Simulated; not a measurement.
A comparison from first-principles data. An acoustic mirror alternates quarter-wave layers of high and low impedance; the larger the ratio, the fewer layers.

The yardstick is bcc W. Each row is paired with the reference. Frequency 6 GHz, 4 pairs, polycrystalline averages.

Methods, by column: density: PBEsol, relaxed cell; longitudinal speed: PBEsol, elastic tensor, Hill average.

Runs started from generated or typed cells of the structure named: bcc W. Not checked to be the ambient phase: TiFe (CsCl type); HfTc (CsCl type); YAu (CsCl type). Over 15 meV/atom above the lowest phase of their formula at hand: YAu (CsCl type) (44 meV/atom, r²SCAN). Run without spin polarisation: TiFe (CsCl type). Spin–orbit coupling is left out unless named.

Definitions used: Z = ρ v_l; layer = v_l/4f; ratio = larger Z over smaller Z; isolation ≈ 20 × 4 × log₁₀(ratio), up to a constant set by the substrate.

| crystal | density (g/cm³) | v_l (km/s) | impedance (MRayl) | quarter wave (nm) | impedance ratio | isolation (dB) |
|---|---|---|---|---|---|---|
| TiFe (CsCl type) | 6.94 | 7.04 | ___ | ___ | ___ | ___ |
| HfTc (CsCl type) | 13.66 | 4.77 | ___ | ___ | ___ | ___ |
| YAu (CsCl type) | 10.61 | 3.66 | ___ | ___ | ___ | ___ |
| bcc W, reference | 19.45 | 5.23 | 101.72 | 218 | 1.000 | 0 |

Q: Complete the blanks.

A: 
- YAu (CsCl type): Z = 10.61 × 3.66 = 38.83 MRayl; quarter wave: 3.66 km/s/(4 × 6 GHz) = 153 nm; impedance ratio: larger of 38.83/101.72 and its inverse = 2.620; isolation: 20 × 4 × log₁₀(2.620) = 33 dB.
- TiFe (CsCl type): Z = 6.94 × 7.04 = 48.86 MRayl; quarter wave: 7.04 km/s/(4 × 6 GHz) = 293 nm; impedance ratio: larger of 48.86/101.72 and its inverse = 2.082; isolation: 20 × 4 × log₁₀(2.082) = 25 dB.
- HfTc (CsCl type): Z = 13.66 × 4.77 = 65.16 MRayl; quarter wave: 4.77 km/s/(4 × 6 GHz) = 199 nm; impedance ratio: larger of 65.16/101.72 and its inverse = 1.561; isolation: 20 × 4 × log₁₀(1.561) = 15 dB.

In order of impedance ratio, highest first: YAu (CsCl type) (2.620 ± 0.083), TiFe (CsCl type) (2.082 ± 0.066), HfTc (CsCl type) (1.561 ± 0.049). The ± follows from allowances picked for this note (density 1 %, longitudinal speed 3 %), carried to first order and added in quadrature, each row's own inputs moving alone; ≈ joins neighbours closer than their two ± added in quadrature.

Sputtered films are textured or amorphous and softer than these crystals; shear waves need a mirror of their own. Where several phases of a formula are at hand, those over 0.1 eV/atom above the lowest were not drawn (by r²SCAN where it compared them, else by the largest value; a layered or molecular lowest phase counts only with a dispersion term); other phases could lie lower still. Rows are a sample by related chemistry or structure, familiar materials first, kept where one row at least reaches a ratio of 2.5. Limits of the draw: impedance over 8 MRayl; for moduli and speeds, an anisotropy index under 2.5, no layered crystals; no unfamiliar magnets, and cubic perovskites only if shown or known to be stable. As a rule kept out of such tables: 4f compounds, open-shell compounds run without a Hubbard term, cells found unstable in the tests at hand, cells close to a higher symmetry, and runs set to a pressure or over 12 % in volume from the crystal's fullest run.
